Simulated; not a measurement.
With the unnamed program at the r²SCAN level (PAW), N in the tetragonal phase (P4_2/mnm; N on 4f) relaxes to a = 4.203 Å, c = 5.394 Å.

The Kohn–Sham gap is 7.90 eV (indirect). The valence maximum lies at A and the conduction minimum at Γ.

The first step of the workflow began from a Materials Project structure, measured or hypothetical; the Crystallography Open Database copy checked does not list it. It is not the usual solid phase (space group No. 205). The cell was relaxed with r²SCAN under the symmetry of its start; whether a distortion lowers the energy is not shown. The substance is a gas or liquid at ambient conditions. A crystal of weakly bound molecules computed without a dispersion correction: the cell and the soft elastic constants depend strongly on that.

Potentials: the later of the program's two PAW sets.
